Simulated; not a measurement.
Input:

Input:
```yaml
crystal:
  lattice:
    - [0.0, 3.8456296199, 3.8456296199]
    - [3.8456296199, 0.0, 3.8456296199]
    - [3.8456296199, 3.8456296199, 0.0]
  atoms:
    - { symbol: Si, position: [0.625, 0.625, 0.625] }
    - { symbol: Si, position: [0.125, 0.625, 0.625] }
    - { symbol: Si, position: [0.625, 0.125, 0.625] }
    - { symbol: Si, position: [0.625, 0.625, 0.125] }
    - { symbol: Si, position: [0.25, 0.25, 0.25] }
    - { symbol: Si, position: [0.0, 0.0, 0.0] }
    - { symbol: N, position: [0.8675743312, 0.8675743312, 0.8675743312] }
    - { symbol: N, position: [0.3972770065, 0.8675743312, 0.8675743312] }
    - { symbol: N, position: [0.8675743312, 0.3972770065, 0.8675743312] }
    - { symbol: N, position: [0.8675743312, 0.8675743312, 0.3972770065] }
    - { symbol: N, position: [0.3824256688, 0.3824256688, 0.3824256688] }
    - { symbol: N, position: [0.8527229935, 0.3824256688, 0.3824256688] }
    - { symbol: N, position: [0.3824256688, 0.8527229935, 0.3824256688] }
    - { symbol: N, position: [0.3824256688, 0.3824256688, 0.8527229935] }
kpoints:
  mp_grid: { grid: [6, 6, 6] }
  band_path:
    path:
      - [[0.0, 0.0, 0.0], [0.5, 0.0, 0.5], [0.625, 0.25, 0.625]]  # Γ-X-U
      - [[0.375, 0.375, 0.75], [0.0, 0.0, 0.0], [0.5, 0.5, 0.5], [0.5, 0.25, 0.75], [0.5, 0.0, 0.5]]  # K-Γ-L-W-X
      - [VBM, CBM]
    npoints: 10
basis: { xc_grid: 2 }
hamiltonian:
  xc: lda
  pseudopotentials: { kind: paw }
scf:
  n_extra_bands: 28
  convergence: { dr2_threshold: 0.0000000001 }
  occupations: { method: fixed }
checkpoint: { write: static.run }
output:
  forces: true
  stress: true
  eigenvalues: true
  cutoff_correction: 700 eV
  dos:
    e_range: [-15.0, 12.0]
    de: 0.05
    nscf_kmesh: { grid: [10, 10, 10] }
    projected: { site_lists: { cell: [N, Si] } }
```

Output (shortened):

```
Pseudopotential: Si, paw, valence charge 4
Pseudopotential: N, paw, valence charge 5
Functional definition: SPW92
Crystal: 14 atoms, lattice volume = 113.745 Å³
Basis set: ecut = 420 eV, 2229 PW (Γ), exchange–correlation on 80×80×80 points (8 copies of the dense FFT grid, shifted against one another)
Bands: 60, of which v1, the nominal top of the filled ones, is band 32 counted from 1 (31 counted from 0)
Symmetry: 48 space group operations
Space group: Fd-3m (ITA 227), of the structure as read, at distance tolerance 4.8e-5 Å
k-points: 16 of 216
SCF iter   1: F=—  HF=-6659.804391 eV  |F-HF|=—  |Δ(HF+E_count)|=         —  Δρ=1.28e-2  dr2=1.90e-1  ethr=1.77e-3  ⟨swp⟩=4.1  Hψ=3604  notcnv=0  defer=388
preconditioner: auto → Resta (q_TF=auto, 2.479 Å⁻¹)
SCF iter   2: F=—  HF=-6659.745261 eV  |F-HF|=—  |Δ(HF+E_count)|=   5.91e-2  Δρ=4.37e-3  dr2=1.30e-2  ethr=2.97e-4  ⟨swp⟩=2.8  Hψ=1440  notcnv=0  defer=410
SCF iter   3: F=—  HF=-6659.741271 eV  |F-HF|=—  |Δ(HF+E_count)|=   3.99e-3  Δρ=1.77e-3  dr2=1.65e-3  ethr=2.04e-5  ⟨swp⟩=2.6  Hψ=1042  notcnv=0  defer=410
SCF iter   4: F=—  HF=-6659.740608 eV  |F-HF|=—  |Δ(HF+E_count)|=   6.63e-4  Δρ=1.80e-4  dr2=1.82e-5  ethr=2.57e-6  ⟨swp⟩=2.9  Hψ=1138  notcnv=0  defer=410
SCF iter   5: F=—  HF=-6659.740604 eV  |F-HF|=—  |Δ(HF+E_count)|=   3.37e-6  Δρ=2.99e-5  dr2=4.58e-7  ethr=2.84e-8  ⟨swp⟩=2.1  Hψ=1107  notcnv=0  defer=368
SCF iter   6: F=—  HF=-6659.740601 eV  |F-HF|=—  |Δ(HF+E_count)|=   3.08e-6  Δρ=2.14e-6  dr2=4.11e-9  ethr=7.16e-10  ⟨swp⟩=2.2  Hψ=1093  notcnv=0  defer=368
SCF iter   7: F=-6659.740601 eV  HF=-6659.740601 eV  |F-HF|=4.55e-12  |Δ(HF+E_count)|=  2.26e-10  Δρ=2.64e-7  dr2=6.42e-11  ethr=1.00e-12  ⟨swp⟩=10.8  Hψ=6330  notcnv=0
SCF 1 converged in 7 iterations: F = -6659.740601 eV  dr2 = 6.42e-11
NSCF: frozen V_eff on 16 k-points
NSCF: frozen V_eff on 16 k-points
NSCF: frozen V_eff on 16 k-points
NSCF: frozen V_eff on 2 k-points
NSCF: frozen V_eff on 8 k-points
NSCF: frozen V_eff on 14 k-points
NSCF: frozen V_eff on 12 k-points
NSCF: frozen V_eff on 8 k-points
NSCF: frozen V_eff on 10 k-points
NSCF: frozen V_eff on 6 k-points
NSCF: frozen V_eff on 6 k-points
NSCF: frozen V_eff on 4 k-points
NSCF: frozen V_eff on 4 k-points
NSCF: frozen V_eff on 73 k-points
NSCF: frozen V_eff on 47 k-points
SCF converged after 7 iterations
Free energy (F): -6659.740601 eV
Harris-Foulkes:  -6659.740601 eV  (|F-HF|=4.55e-12)
Internal energy: -6659.740601 eV  (E = F + TS)
E sigma→0 (E₀):  -6659.740601 eV
Estimated correction to a cutoff of 700 eV: -0.055505 eV
Fermi energy:    11.268150 eV
--- Per-component energies (eV) ---
  E_band       = 283.545024
  E_kinetic    = 1371.729427
  E_local      = -1462.934863  (includes V_loc(G=0)·N_el)
  E_nonlocal   = 522.158808
  E_hartree    = 479.727189
  E_xc         = -827.933523
  E_vxc        = -922.260511  (∫ρ·V_xc dr)
  E_paw        = -3867.201411  (= ΣΔE_a)
  E_vpaw       = -184.603125  (= ΣTr[D̂ρ^β])
  E_aug_tail   = 0.000820  (compensation charges beyond the density's cutoff)
  E_ewald      = -2876.433385
  E_core_change = 1.146337  (= ΣΔE_core)
  E_smearing   =  0.000000  (= −TS)
  E_closure    = 0.000000  (closes the sum)
  Σ components = -6659.740601   (vs F -6659.740601, Δ=0.00e0)
  [band-id]    e_kinetic+e_local+e_nonlocal+2·e_hartree+e_vxc+e_vpaw+e_augmentation_tail = 283.544934   (vs E_band 283.545024, Δ=-9.03e-5)
--- Forces (eV/Å), atoms counted from 1 ---
  atom   1  Si     0.00000000     0.00000000     0.00000000
  atom   2  Si     0.00000000     0.00000000     0.00000000
  atom   3  Si     0.00000000     0.00000000     0.00000000
  atom   4  Si     0.00000000     0.00000000     0.00000000
  atom   5  Si     0.00000000     0.00000000     0.00000000
  atom   6  Si     0.00000000     0.00000000     0.00000000
  atom   7  N     -0.00093072    -0.00093072    -0.00093072
  atom   8  N     -0.00093072     0.00093072     0.00093072
  atom   9  N      0.00093072    -0.00093072     0.00093072
  atom  10  N      0.00093072     0.00093072    -0.00093072
  atom  11  N      0.00093072     0.00093072     0.00093072
  atom  12  N      0.00093072    -0.00093072    -0.00093072
  atom  13  N     -0.00093072     0.00093072    -0.00093072
  atom  14  N     -0.00093072    -0.00093072     0.00093072
  max |Σ_I F_I| component: 4.12e-17 eV/Å
--- Stress (GPa, compression-positive) ---
       -0.017863       0.000000       0.000000
        0.000000      -0.017863       0.000000
        0.000000       0.000000      -0.017863
  P = ⅓ Tr σ = -0.0179 GPa (-0.179 kbar)
--- Band table (eV; the first three rows and the last of 16) ---
  k-point 0: bands = ["-7.7470", "-4.2608", "-3.2886", "-3.2886", "-3.2886", "-2.2467", "-2.2467", "-2.2467", "0.5525", "1.6256", "2.1377", "2.1377", "2.1377", "3.7774", "3.7774", "6.9818", "6.9818", "6.9818", "8.8453", "8.8453", "8.8453", "9.3391", "9.3391", …
  k-point 1: bands = ["-7.5936", "-4.4638", "-3.6449", "-3.2635", "-3.2635", "-2.3649", "-2.3639", "-2.3639", "0.9409", "1.9356", "2.3480", "2.3480", "2.7849", "4.0605", "4.0605", "6.4758", "6.9053", "6.9053", "8.4354", "8.4354", "8.7805", "8.9338", "9.2356", …
  k-point 2: bands = ["-7.1572", "-5.2562", "-3.8331", "-3.1771", "-3.1771", "-2.6662", "-2.6243", "-2.6243", "1.7007", "2.6770", "2.9310", "2.9310", "4.2190", "4.5167", "4.5167", "5.6682", "6.6572", "6.6572", "7.5129", "8.0556", "8.0556", "8.7341", "8.7341", …
  k-point 15: bands = ["-5.9683", "-5.9683", "-4.5899", "-4.5899", "-2.9971", "-2.9971", "-2.2113", "-2.2113", "3.3463", "3.3463", "4.0619", "4.0619", "4.9934", "4.9934", "5.6022", "5.6022", "5.9239", "5.9239", "6.8631", "6.8631", "7.4524", "7.4524", …
```

Cost: roughly 74 core-seconds on shared cores.

The LDA relaxation kept the symmetry of its start; phonons on a q-mesh show no instability.

Potentials: the later of the program's two PAW sets.

The program is a plane-wave DFT code.
